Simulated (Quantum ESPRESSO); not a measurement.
Field gradients of KCaF$_{3}$ from a PBE PAW density (pw.x of a modified build of Quantum ESPRESSO, JTH datasets) with the all-electron reconstruction of Petrilli and co-workers, 22.5 Ha, k-mesh 5×5×5 through Γ:

```
CELL_PARAMETERS angstrom
      4.43691     0.00000     0.00000
      0.00000     4.43691     0.00000
      0.00000     0.00000     4.57136
ATOMIC_POSITIONS crystal
  K  0.50000 0.50000 0.50000
  Ca 0.00000 0.00000 0.00000
  F  0.00000 0.50000 0.00000
  F  0.50000 0.00000 0.00000
  F  0.00000 0.00000 0.50000
```
The cell was made here from a computed Materials Project entry: strained by +2 % along the cube axis and by -1 % across it, atoms relaxed (PBE without dispersion, pw.x of Quantum ESPRESSO, symmetry kept). The parent is KCaF3 in Pm-3m; whether this form has been observed was not checked. Stability against distortions was not tested.

Vzz is the sum of three terms, each taken along its main axis: the smooth valence density, the ions (nucleus and frozen core) with the augmentation charges of all other spheres, and the all-electron minus smooth density in the atom's own sphere. The split hangs on the datasets.  Cores are frozen. Against all-electron runs on small test molecules, this scheme's |Vzz| missed by −6 to +4 % (−29 % in KF) on F. Ca had no test against all-electron runs. Where η passes 0.9 the sign of Vzz means little.

```csv
site,smooth valence density,ions and other spheres,own sphere,Vzz (a.u.)
Ca (atom 2),0.032,-0.032,___,___
F2 (atom 5),-0.369,0.393,___,___
```

**Question.** What belongs in the gaps?

**Answer.** 
- Ca (atom 2), own sphere: 0.153
- Ca (atom 2), Vzz (a.u.): 0.154
- F2 (atom 5), own sphere: 0.067
- F2 (atom 5), Vzz (a.u.): 0.091
